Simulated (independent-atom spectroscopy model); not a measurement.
Simulated: specular X-ray reflectivity by Parratt recursion with Névot-Croce roughness and Henke factors; no beam divergence or background; θ is the grazing angle of incidence, not 2θ. Photon energy 10000 eV (λ = 1.2398 Å).

Task: A film of La₂O₃ lies on GaAs (density 5.32 g/cm³, roughness 0.15 nm). What thickness, density and surface roughness give this curve?

| θ (°) | log₁₀ R |
| --- | --- |
| 0.07 | -0.02 |
| 0.09 | -0.03 |
| 0.11 | -0.04 |
| 0.13 | -0.05 |
| 0.15 | -0.06 |
| 0.17 | -0.08 |
| 0.19 | -0.10 |
| 0.21 | -0.12 |
| 0.23 | -0.17 |
| 0.25 | -0.31 |
| 0.27 | -0.64 |
| 0.29 | -0.92 |
| 0.31 | -1.11 |
| 0.33 | -1.32 |
| 0.35 | -1.47 |
| 0.37 | -1.56 |
| 0.39 | -1.77 |
| 0.41 | -1.81 |
| 0.43 | -1.91 |
| 0.45 | -2.09 |
| 0.47 | -2.09 |
| 0.49 | -2.18 |
| 0.51 | -2.35 |
| 0.53 | -2.34 |
| 0.55 | -2.40 |
| 0.57 | -2.57 |
| 0.59 | -2.58 |
| 0.61 | -2.59 |
| 0.63 | -2.75 |
| 0.65 | -2.80 |
| 0.67 | -2.76 |
| 0.69 | -2.88 |
| 0.71 | -3.00 |
| 0.73 | -2.95 |
| 0.75 | -2.99 |
| 0.77 | -3.15 |
| 0.79 | -3.14 |
| 0.81 | -3.11 |
| 0.83 | -3.25 |
| 0.85 | -3.33 |

Result: The curve was made with thickness 49.1 nm, density 5.62 g/cm³ and roughness 0.14 nm. In a fit the fringe spacing fixes the thickness, the fringe contrast, and the critical angle where the film's is the higher one, the density, and the decay at high angle the roughness.
